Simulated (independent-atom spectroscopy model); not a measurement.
## X-ray reflectivity of Fe / GaN

Simulated: specular X-ray reflectivity by Parratt recursion with Névot-Croce roughness and Henke factors; no beam divergence or background; θ is the grazing angle of incidence, not 2θ. Photon energy 6930.3 eV; layers from the top.

```
layer  density (g/cm³)  thickness (nm)  roughness of its top (nm)
   Fe             6.79            7.97                       0.19
  GaN             6.15       substrate                       0.46
```

(θ (°), log₁₀ R): (0.100, -0.01), (0.150, -0.01), (0.200, -0.01), (0.250, -0.02), (0.300, -0.02), (0.350, -0.04), (0.400, -0.31), (0.450, -0.89), (0.500, -1.23), (0.550, -1.49), (0.600, -1.71), (0.650, -1.90), (0.700, -2.06), (0.750, -2.20), (0.800, -2.33), (0.850, -2.45), (0.900, -2.55), (0.950, -2.66), (1.000, -2.76), (1.050, -2.85), (1.100, -2.95), (1.150, -3.04), (1.200, -3.12), (1.250, -3.20), (1.300, -3.28), (1.350, -3.35), (1.400, -3.41), (1.450, -3.48), (1.500, -3.54), (1.550, -3.60), (1.600, -3.66), (1.650, -3.72), (1.700, -3.78), (1.750, -3.84), (1.800, -3.89), (1.850, -3.95), (1.900, -4.00), (1.950, -4.05), (2.000, -4.10), (2.050, -4.14)

The reflectivity stays below one half from 0.4° on. Away from its ends the grid shows no minima deeper than 0.02 in log₁₀ R, and log₁₀ R is -4.1 at 2.05°.
